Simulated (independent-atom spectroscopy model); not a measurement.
Simulated: angle-resolved photoelectron peak ratio of a uniform film on a substrate, with effective attenuation lengths from TPP-2M inelastic mean free paths (nominal band gaps) corrected for elastic scattering by the single-scattering albedo, Dirac-Hartree-Slater cross sections, magic-angle geometry in the dipole approximation. Angles are from the surface normal. Film Rh (12.35 g/cm³) on SiO₂ (2.2 g/cm³), photon energy 9251.7 eV, peaks Rh 2p3/2 (film) and Si 1s (substrate).

Attenuation lengths: 5.24 nm for the film peak in the film, 6.12 nm for the substrate peak in the film and 15.2 nm in the substrate.

Problem. The model is R = R∞·[1 − exp(−d/(L_f cos θ))]/exp(−d/(L_s cos θ)), with L_f and L_s the lengths of the film and substrate peaks in the film, and R∞ = 4.676 the ratio of the two bulk signals. How thick is the film?

```
emission angle (°)  film/substrate ratio
                 0                 0.433
                10                 0.440
                20                 0.462
                30                 0.502
                40                 0.571
                45                 0.621
                50                 0.686
                55                 0.774
```

Solution. d = 0.47 nm. At normal emission 1 − exp(−d/L_f) = 0.0857 and exp(−d/L_s) = 0.926, which gives R ≈ 0.433.
